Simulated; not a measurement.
Li (hcp (Mg type)), relaxed with LDA (plane waves, PAW): a = 2.991 Å, b = 2.991 Å, c = 4.895 Å, α = 90.00°, β = 90.00°, γ = 120.00°.

```
Quantity                              Value
------------------------------------  -----
B₀ by P(V) fit (GPa)                   15.0
K_Hill (GPa)                           15.0
G_Hill (GPa)                            5.8
highest Γ mode, no LO–TO term (cm⁻¹)    329
Θ_D (K)                                 388
```

### Question
The same phase is relaxed and computed with r²SCAN in the same code. What are the cell and these values now?

### Answer
a = 3.0918 Å, b = 3.0918 Å, c = 5.0626 Å, α = 90.00°, β = 90.00°, γ = 120.00°.

- B₀ by P(V) fit (GPa) = 13.0
- K_Hill (GPa) = 13.0
- G_Hill (GPa) = 5.3
- highest Γ mode, no LO–TO term (cm⁻¹) = 322
- Θ_D (K) = 375

Not the usual ambient phase: Li, hcp (Mg type). All cells were relaxed under the symmetry of their starts (and spin orders); stability against distortions was not tested throughout.

Potentials: the earlier of the program's two PAW sets. The files were generated under PBE; for other functionals the program regenerates the frozen cores, and for LDA and PBEsol the local potential too.

The program is a plane-wave DFT code.
